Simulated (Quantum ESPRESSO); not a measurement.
# How field gradients follow strain in LiCNO (R3m)

```
LiCNO
1.0
    1.64399     0.94916     4.76205
   -1.64399     0.94916     4.76205
    0.00000    -1.89832     4.76205
Li C N O
1 1 1 1
Cartesian
  0.00000   0.00000   0.10481
  0.00000   0.00000   7.09907
  0.00000   0.00000   5.90782
  0.00000   0.00000   8.31766
```
The cell was made here from a computed Materials Project entry: atoms relaxed in the unchanged cell (PBE without dispersion, pw.x of a modified build of Quantum ESPRESSO, symmetry kept). The parent is LiCNO in R3m; whether this form has been observed was not checked. Stability against distortions was not tested.

The last row's change in full: strained by +2 % along the unique axis and by -1 % across it, atoms relaxed (PBE, pw.x of Quantum ESPRESSO); the other rows go along the same path.

Method: field gradients by PBE PAW (JTH datasets; density from pw.x of Quantum ESPRESSO, gradients reconstructed from it by a script), 25 Ha, k-mesh 8×8×8 through Γ. Values are those of the named site's first atom. Cores are frozen. Against all-electron runs on small test molecules, this scheme's |Vzz| missed by +6 % on Li, +9 % on C, under 1 % on N, −2 to +6 % on O. The structure is static (0 K, no zero-point motion).

Unchanged cell: Vzz N (a.u.) = -0.113, Vzz O (a.u.) = 1.115.

Question: How do these values move along the path (axial strain (%): -2, -1, +1, +2)?

Answer: 
| axial strain (%) | Vzz N (a.u.) | Vzz O (a.u.) |
|---|---|---|
| -2 | -0.128 | 1.101 |
| -1 | -0.120 | 1.108 |
| 0 | -0.113 | 1.115 |
| +1 | -0.103 | 1.120 |
| +2 | -0.095 | 1.126 |
